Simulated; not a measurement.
Input:

Te2Pt:
```xyz
3
Lattice="1.9800 1.1432 5.7236 -1.9800 1.1432 5.7236 0.0000 -2.2863 5.7236" Properties=species:S:1:pos:R:3 pbc="T T T"
Pt     0.0000     0.0000     0.0000
Te     0.0000     0.0000     4.3016
Te     0.0000     0.0000    12.8693
```

This is the PBE+D3(BJ)-relaxed structure.

Q: All from PBE+D3(BJ) in a plane-wave PAW code, unless another level is named. Give the electronic character.

A: metallic (no gap).

Q: Next, the formation energy from the elements (no fitted shifts)?

A: -0.32 eV/atom.

Q: Next, the density of states at the Fermi level?

A: 0.30 states/eV per atom (mean over ±0.08 eV).

Space group R-3m. A made-up cell: these elements were put on the sites of a structure type; neither database checked (COD, Materials Project) lists it. COD files the formula under space group No. 164, so this cell is another polymorph or a model. Whether it is the stable phase at ambient conditions was not checked. Symmetry was held in the PBE+D3(BJ) relaxation; its stability against distortions is not shown here. The run is not spin-polarised. The references are the lowest solids computed at this level, not always the standard phases. Spin–orbit coupling is left out wherever it is not named.

Potentials: the earlier of the program's two PAW sets.
